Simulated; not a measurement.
Screening candidate structures of Si3C4

Level of theory: DFT PBE, scalar-relativistic, plane waves, PAW. Each cell gets a short relaxation within its symmetry: 420 eV, a coarse mesh through Γ, smearing of 0.2 eV, at most 16 steps to 0.08 eV/Å and 0.8 GPa. No spin polarisation. Energies are free energies per atom, good to about 0.1 eV/atom between metallic cells, end volumes are rough, and groups of ends are read at 0.1 Å.

The candidates are structure types from databases with the species swapped and random cells on Wyckoff sites, with guessed sizes.

| # | made from | sites | V start (Å³/atom) |
| --- | --- | --- | --- |
| 1 | random sites (R-3m) | Si 9e; C 9d, 3a | 15.6 |
| 2 | Lu3S4 cell (I4/mmm) | Si 4d, 2b; C 4c, 4e | 12.7 |
| 3 | H3Pd4 cell (R-3m) | Si 6c, 3b; C 6c, 6c | 11.3 |
| 4 | random sites (P6/mmm) | Si 1a, 2e; C 4h | 16.2 |
| 5 | Ti3Cu4 cell (I4/mmm) | Si 2a, 4e; C 4e, 4e | 14.3 |
| 6 | Sn4As3 cell (R-3m) | Si 3a, 6c; C 6c, 6c | 13.0 |
| 7 | Nb3S4 cell (P-3m1) | Si 2c, 1b; C 2d, 2d | 12.1 |
| 8 | Al4C3 cell (R3m) | Si 3a, 3a, 3a; C 3a, 3a, 3a, 3a | 11.2 |
| 9 | random sites (Im-3m) | Si 6b; C 8c | 16.1 |
| 10 | random sites (P4/mmm) | Si 2f, 1c; C 4i | 13.7 |
| 11 | random sites (P4mm) | Si 2c, 1b; C 4d | 14.5 |
| 12 | Ni3Se4 cell (C2/m) | Si 2a, 4i; C 4i, 4i | 11.2 |
| 13 | random sites (R-3m) | Si 3b, 6c; C 9d, 3a | 14.6 |
| 14 | random sites (P4mm) | Si 1a, 2c; C 4f | 14.7 |
| 15 | random sites (P-4m2) | Si 2g, 1c; C 2g, 2e | 13.5 |
| 16 | random sites (P6/mmm) | Si 3f; C 2e, 2c | 15.8 |
| 17 | Cr3Te4 cell (C2/m) | Si 2c, 4i; C 4i, 4i | 14.2 |
| 18 | random sites (C2/m) | Si 4g, 2a; C 2b, 4e, 2c | 15.2 |
| 19 | Zr4Al3 cell (P6/mmm) | Si 3f; C 2e, 2d | 16.7 |
| 20 | random sites (C2/m) | Si 4g, 2a; C 4e, 4h | 16.5 |
| 21 | random sites (Pm) | Si 1a, 2c; C 2c, 2c | 15.4 |

Question: Rank the ends, and say which starts fall together.

Answer: The lowest end, though stopped early, has space group P-3m1 (No. 164) and 10.0 Å³/atom; only candidate 17 reaches it. The lowest start before relaxing, candidate 8, ends 0.36 eV/atom higher, so unrelaxed energies would have misled.

```
 #  E start (eV/atom)  E end (eV/atom)  end group  V end (Å³/atom)       finished  same end as
17               1.49             0.00      P-3m1             10.0  stopped early            -
21               4.39             0.21       Pmm2             15.2  stopped early            -
 8               0.53             0.36       R-3m             10.7            yes            -
 7               1.52             0.47      P-3m1             11.3            yes            -
14               1.47             0.53       P4mm             11.5  stopped early            -
 6               1.48             0.56       R-3m              8.6            yes            -
 3               0.91             0.57       R-3m             12.7            yes            -
12               0.95             0.59       C2/m              9.6            yes            -
 2               1.17             0.60     I4/mmm              9.0            yes            -
11               1.09             0.60       P4mm             11.7            yes            -
 5               2.51             0.63     I4/mmm              8.8            yes            -
19               3.06             0.81     P6/mmm              9.3            yes            -
10               4.97             0.83     P4/mmm             15.8            yes            -
16               3.40             0.92     P6/mmm             11.8  stopped early            -
 1               2.16             0.95      Pm-3m              8.7            yes            -
15               4.17             1.04      P-4m2              9.5            yes            -
20               4.00             1.09       C2/m             13.9  stopped early            -
18               4.35             1.20       C2/m             11.0  stopped early            -
 4               3.30             1.27     P6/mmm             11.5            yes            -
13               1.53             1.30       R-3m             11.9            yes            -
 9               2.54             1.68      Im-3m              9.5            yes            -
```

Energies count from the lowest end; groups are read at 0.1 Å. Cells stopped early, at the step cap or the time limit, are upper bounds. Ends are matched loosely, so a merged end can be a slightly distorted copy, and ends listed apart can be strained forms of one structure.

The runs shown took about 15 CPU minutes on Intel(R) Xeon(R) Platinum 8259CL CPU @ 2.50GHz (Skylake/Cascade Lake), a shared host. Some types were kept out of the candidates beforehand, so the set may lack a known form.
